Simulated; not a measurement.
A starting guess for Pb:

```xyz
1
Lattice="0.0000 2.4750 2.4750 2.4750 0.0000 2.4750 2.4750 2.4750 0.0000" Properties=species:S:1:pos:R:3 pbc="T T T"
Pb     0.0000     0.0000     0.0000
```

### Question
What pressure does the unnamed program at the PBE level (PAW) find here?

### Answer
2.3 GPa.

### Question
Cell and atoms are relaxed under the start's symmetry. What changes?

### Answer
The volume grows by 5.0 % and the energy changes by -10 meV/atom; space group Fm-3m. Structure at the end of this first relaxation, on a coarse k-mesh:
```xyz
1
Lattice="0.0000 2.5159 2.5159 2.5159 0.0000 2.5159 2.5159 2.5159 0.0000" Properties=species:S:1:pos:R:3 pbc="T T T"
Pb     0.0000     0.0000     0.0000
```

The PBE relaxation kept the symmetry of its start. Scalar-relativistic: spin–orbit coupling is off unless named, which matters more the heavier the elements.

Potentials: the earlier of the program's two PAW sets.
